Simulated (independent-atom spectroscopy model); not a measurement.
Simulated: angle-resolved photoelectron peak ratio of a uniform film on a substrate, with effective attenuation lengths from TPP-2M inelastic mean free paths (nominal band gaps) corrected for elastic scattering by the single-scattering albedo, Dirac-Hartree-Slater cross sections, magic-angle geometry in the dipole approximation. Angles are from the surface normal. Film Rh (11.38 g/cm³) on Si (2.33 g/cm³), photon energy 1486.7 eV, peaks Rh 3d5/2 (film) and Si 2s (substrate).

Attenuation lengths: 1.27 nm for the film peak in the film, 1.41 nm for the substrate peak in the film and 2.75 nm in the substrate.

**Question.** The model is R = R∞·[1 − exp(−d/(L_f cos θ))]/exp(−d/(L_s cos θ)), with L_f and L_s the lengths of the film and substrate peaks in the film, and R∞ = 5.279 the ratio of the two bulk signals. How thick is the film?

```tsv
emission angle (°)	film/substrate ratio
0	17.3
10	17.8
20	19.5
30	22.8
40	29.4
45	35.1
50	43.9
55	58.7
```

**Answer.** d = 2.0 nm. At normal emission 1 − exp(−d/L_f) = 0.794 and exp(−d/L_s) = 0.242, which gives R ≈ 17.3.
